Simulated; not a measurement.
GaP (NiAs type, P6_3/mmc) at seven volumes, DFT-PBEsol with PAW potentials, shape and atoms relaxed at each. One row is withheld.

```
V (Å³/atom)  P (GPa)
-----------  -------
15.150         11.26
15.650          6.87
16.149          3.15
16.649          0.00
17.148             ?
17.647         -4.91
18.147         -6.80
```

Q: Fit the shown pressures and predict the withheld one.

A: Third-order Birch–Murnaghan: P = (3/2)B₀(x^(7/2) − x^(5/2))[1 + (3/4)(B′ − 4)(x − 1)] with x = (V₀/V)^(2/3). Least squares on the six rows gives V₀ = 16.650 Å³/atom, B₀ = 96.17 GPa, B′ = 4.56. At V = 17.148, x = 0.9805 and P = -2.65 GPa. The run itself gave -2.66 GPa.

The cell is a constructed one: a structure type filled with these elements; neither database checked (COD, Materials Project) lists it. It is not the phase usual at ambient conditions (space group No. 216). Symmetry was held in the PBEsol relaxation; its stability against distortions is not shown here. Scalar-relativistic: spin–orbit coupling is off unless named, which matters more the heavier the elements.

Potentials: the earlier of the program's two PAW sets. The files were generated under PBE; for other functionals the program regenerates the frozen cores, and for LDA and PBEsol the local potential too.
